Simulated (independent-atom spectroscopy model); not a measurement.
**Electron backscattering and penetration of LiGaSi₂O₆**

Material: LiGaSi₂O₆, density 3.59 g/cm³ (from a DFT-relaxed cell). Simulated by single-scattering Monte Carlo in a thick homogeneous target (6000 tracks per energy, so values carry statistical noise): Dirac partial-wave elastic cross sections of free atoms and continuous slowing down by the Joy-Luo formula, without straggling or secondary electrons. Tracks are followed down to 3 % of the beam energy or 100 eV, whichever is larger.

Beam tilt 70° from the normal.

```tsv
beam (keV)	backscatter coefficient	mean exit energy / beam energy	depth holding 99 % of tracks (nm)	median deposition depth (nm)	radius holding 90 % of exits (nm)
3	0.47	0.73	85	19	64
5	0.48	0.75	200	46	150
25	0.50	0.77	3000	770	2200
```

Run: 0.52 s of CPU time on 1 thread of Intel(R) Xeon(R) Processor @ 2.60GHz (shared host), peak memory 0.87 GiB.
